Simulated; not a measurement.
MgSe (rock salt), relaxed and computed with several functionals (plane waves, PAW).

| functional | a (Å) | gap (eV) | B₀ by P(V) fit (GPa) |
|---|---|---|---|
| HSE06 | 5.466 | 2.66 | 66.2 |
| PBEsol | 5.450 | 1.78 | 64.7 |
| PBE | ___ | ___ | ___ |

### Question
Some entries are withheld; supply them.

### Answer

- PBE, a (Å): 5.508
- PBE, gap (eV): 1.77
- PBE, B₀ by P(V) fit (GPa): 60.6

All cells were relaxed under the symmetry of their starts (and spin orders); stability against distortions was not tested throughout. Spin–orbit coupling is left out wherever it is not named.

Potentials: the later of the program's two PAW sets.

The program is a plane-wave DFT code.
